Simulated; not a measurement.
Consider the following.

MgBr2:
Space group P-3m1 (No. 164); a = 3.836 Å, b = 3.836 Å, c = 6.342 Å, α = 90.00°, β = 90.00°, γ = 120.00°

```tsv
atom	site	symmetry	x	y	z
Mg	1a	-3m.	0.0000	0.0000	0.0000
Br	2d	3m.	0.3333	0.6667	0.2361
```

This is the r²SCAN+D4-relaxed structure.

Task: All from plane-wave PAW r²SCAN+D4, unless another level is named. Predict the hole effective mass.

Result: 0.35, 17, 17 mₑ (principal values).

Task: Give the gap with spin–orbit coupling.

Result: 5.09 eV.

Task: And the HSE06 gap on the r²SCAN+D4 cell?

Result: 5.61 eV.

The workflow started from a Materials Project entry (that database holds measured and hypothetical structures alike); the Crystallography Open Database files this formula in space group No. 164, but the cells were not matched. Whether it is the stable phase at ambient conditions was not checked. Symmetry was held in the r²SCAN+D4 relaxation; whether a distortion lowers the energy is not shown. Scalar-relativistic: spin–orbit coupling is off unless named, which matters more the heavier the elements.

Potentials: the later of the program's two PAW sets.
